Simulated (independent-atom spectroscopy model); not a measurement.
Ho₃Si₂Sn₃Rh₉: ion backscattering

Material: Ho₃Si₂Sn₃Rh₉, density 10.406 g/cm³ (from a DFT-relaxed cell). Calculated for a thin film: kinematic factor at the mean atomic weight, Rutherford cross section in the laboratory frame with L'Ecuyer screening, area = atoms × cross section. Energy loss, isotope splitting and nuclear resonances are left out, resolution is ideal, and atoms about as light as the ion give no peak.

Conditions: 2 MeV ⁴He ions, scattering angle 150°.

| energy (keV) | assignment | relative intensity | kinematic factor | cross section (b/sr) |
| --- | --- | --- | --- | --- |
| 1170 | Si | 2.1 | 0.5852 | 0.281 |
| 1730 | Rh | 100.0 | 0.8648 | 2.98 |
| 1763 | Sn | 41.1 | 0.8817 | 3.68 |
| 1827 | Ho | 73.6 | 0.9134 | 6.58 |
